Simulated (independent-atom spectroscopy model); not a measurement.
# GdTl₉Te₆: ion backscattering

Material: GdTl₉Te₆, density 8.948 g/cm³ (from a DFT-relaxed cell). Calculated for a thin film: kinematic factor at the mean atomic weight, Rutherford cross section in the laboratory frame with L'Ecuyer screening, area = atoms × cross section. Energy loss, isotope splitting and nuclear resonances are left out, resolution is ideal, and atoms about as light as the ion give no peak.

Conditions: 2 MeV ⁴He ions, scattering angle 150°.

| energy (keV) | assignment | relative intensity | kinematic factor | cross section (b/sr) |
| --- | --- | --- | --- | --- |
| 1779 | Te | 27.7 | 0.8895 | 3.98 |
| 1819 | Gd | 7.0 | 0.9094 | 6.01 |
| 1859 | Tl | 100.0 | 0.9295 | 9.59 |
